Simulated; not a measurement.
HoGa3:
```
HoGa3
1.0
    4.20705     0.00000     0.00000
    0.00000     4.20705     0.00000
    0.00000     0.00000     4.20705
Ho Ga
1 3
Direct
  0.00000   0.00000   0.00000
  0.00000   0.50000   0.50000
  0.50000   0.00000   0.50000
  0.50000   0.50000   0.00000
```
Starting moments (μB, in the order of the atoms Ho Ga Ga Ga): 4.0 0.0 0.0 0.0.

Relaxed with r²SCAN. Special points in fractions of this cell's reciprocal vectors: Γ (0.000, 0.000, 0.000); X (0.000, 0.500, 0.000); M (0.500, 0.500, 0.000); R (0.500, 0.500, 0.500).

List the band energies nearest the Fermi level at these points for the unnamed program at the r²SCAN level (PAW).

In eV from the Fermi level; about four levels below and three above (degenerate sets whole), none deeper than 8.9 eV; points with the same levels are listed once.

```csv
k,below,above
Γ ↑,-3.61 -3.61 -1.70 -1.70 -1.70,2.72 2.72 2.72
X ↑,-1.92 -1.90 -1.47 -1.46,1.76 1.78 2.63
M ↑,-4.33 -4.33 -0.58 -0.56,1.63 1.93 3.28
R ↑,-4.21 -2.58 -2.58 -2.58,2.90 4.43 4.43
Γ ↓,-2.62 -2.62 -2.62 -1.74 -1.74 -1.74,0.64 0.64 0.64
X ↓,-1.81 -1.79 -1.37 -1.33,0.30 0.54 0.56
M ↓,-2.53 -2.51 -0.39 -0.36,0.38 0.46 0.52
R ↓,-2.60 -2.60 -2.60 -2.42 -2.42 -2.42,0.54 0.54 0.54
```

Space group Pm-3m (Cu3Au type). The workflow started from an entry of the Crystallography Open Database (COD), which files this formula under 2 space groups. Whether it is the stable phase at ambient conditions was not checked. The cell was relaxed with r²SCAN under the symmetry of its start; its stability against distortions is not shown here. Magnetic state: ferromagnetic, the only order run, not a proven ground state. The cell computed holds one magnetic atom, so no antiferromagnetic order was within reach. Caveat: open 4f shells can settle in a state that is not the lowest. Other orbital occupations within this spin state were not tried. No Hubbard U is applied. Spin–orbit coupling is left out wherever it is not named.

Potentials: the later of the program's two PAW sets.
